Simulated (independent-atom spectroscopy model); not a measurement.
**X-ray reflectivity of NbN / In / CaF₂ / GaAs**

Simulated: specular X-ray reflectivity by Parratt recursion with Névot-Croce roughness and Henke factors; no beam divergence or background; θ is the grazing angle of incidence, not 2θ. Photon energy 17479.3 eV; layers from the top.

```
layer  density (g/cm³)  thickness (nm)  roughness of its top (nm)
  NbN              7.3            11.4                       0.48
   In             6.86            17.4                       0.52
 CaF₂             2.88            3.06                       0.38
 GaAs             5.32       substrate                       0.33
```

(θ (°), log₁₀ R): (0.060, 0.00), (0.070, -0.01), (0.080, -0.01), (0.090, -0.01), (0.100, -0.01), (0.110, -0.01), (0.120, -0.01), (0.130, -0.02), (0.140, -0.02), (0.150, -0.04), (0.160, -0.08), (0.170, -0.27), (0.180, -0.89), (0.190, -0.69), (0.200, -0.73), (0.210, -1.15), (0.220, -2.16), (0.230, -1.55), (0.240, -1.28), (0.250, -1.40), (0.260, -1.89), (0.270, -2.94), (0.280, -1.99), (0.290, -1.64), (0.300, -1.63), (0.310, -1.86), (0.320, -2.47), (0.330, -3.26), (0.340, -2.35), (0.350, -2.06), (0.360, -2.06), (0.370, -2.31), (0.380, -2.96), (0.390, -4.03), (0.400, -2.76), (0.410, -2.44), (0.420, -2.41), (0.430, -2.61), (0.440, -3.12), (0.450, -4.04)

The reflectivity stays below one half from 0.18° on. Away from its ends the grid shows 5 minima deeper than 0.02 in log₁₀ R, and log₁₀ R is -4.0 at 0.45°.
